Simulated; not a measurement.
HfC in space group P-6m2 (No. 187; Hf on 1a, C on 1d) at seven volumes, PBEsol in a plane-wave PAW code, shape and atoms relaxed at each. One row is withheld.

```tsv
V (Å³/atom)	P (GPa)
11.662	23.67
12.046	14.63
12.431	6.78
12.815	0.00
13.200	?
13.584	-10.98
13.969	-15.38
```

Q: Fit the shown pressures and predict the withheld one.

A: Third-order Birch–Murnaghan: P = (3/2)B₀(x^(7/2) − x^(5/2))[1 + (3/4)(B′ − 4)(x − 1)] with x = (V₀/V)^(2/3). Least squares on the six rows gives V₀ = 12.815 Å³/atom, B₀ = 210.2 GPa, B′ = 3.78. At V = 13.200, x = 0.9805 and P = -5.88 GPa. The run itself gave -5.90 GPa.

The start of the workflow was typed in or built on a structure type; neither database checked (COD, Materials Project) lists it. It is not the phase usual at ambient conditions (space group No. 225). The cell was relaxed with PBEsol under the symmetry of its start; whether a distortion lowers the energy is not shown. The run is not spin-polarised. Spin–orbit coupling is left out wherever it is not named.

Potentials: the earlier of the program's two PAW sets. The files were generated under PBE; for other functionals the program regenerates the frozen cores, and for LDA and PBEsol the local potential too.
